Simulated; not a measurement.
Computed properties of Li

Li:
```xyz
3
Lattice="1.4969 0.8642 7.3244 -1.4969 0.8642 7.3244 0.0000 -1.7284 7.3244" Properties=species:S:1:pos:R:3 pbc="T T T"
Li     0.0000     0.0000    17.0899
Li     0.0000     0.0000     4.8832
Li     0.0000     0.0000     0.0000
```

Space group R-3m (No. 166), 9R (Sm type); conventional cell a = b = 2.9937 Å, c = 21.9731 Å, α = β = 90.00°, γ = 120.00°.

Method: LDA in a plane-wave PAW code. The cell and atoms are relaxed at this level. Other levels are named where they apply.

**Cell and energy**

```yaml
volume_per_atom: 18.95 Å³
density: 0.61 g/cm³
```

**Electronic structure**

```yaml
electronic_character: metallic (no gap)
Density of states at the Fermi level: 0.51 states/eV per atom (mean over ±0.08 eV)
```

**Mechanics**

```yaml
Bulk modulus (Birch–Murnaghan fit): 15.0 GPa
Pressure derivative B′: 3.4
```

**Phonons**

```yaml
highest_zone_centre_frequency: 290 cm^-1
zone_centre_stability: no imaginary mode at Γ
```

The workflow started from a Materials Project entry (that database holds measured and hypothetical structures alike); the Crystallography Open Database files this formula in space group No. 166, but the cells were not matched. It is not the phase usual at ambient conditions (space group No. 229). The cell was relaxed with LDA under the symmetry of its start. As this level gives no gap, phonon frequencies hold no LO–TO term and depend on the k-mesh and smearing (Fermi–Dirac, 0.1 eV here). Axis ratios of metals converge slowly with the k-mesh, so a and c are less sure than the volume.

Potentials: the earlier of the program's two PAW sets. The files were generated under PBE; for other functionals the program regenerates the frozen cores, and for LDA and PBEsol the local potential too.
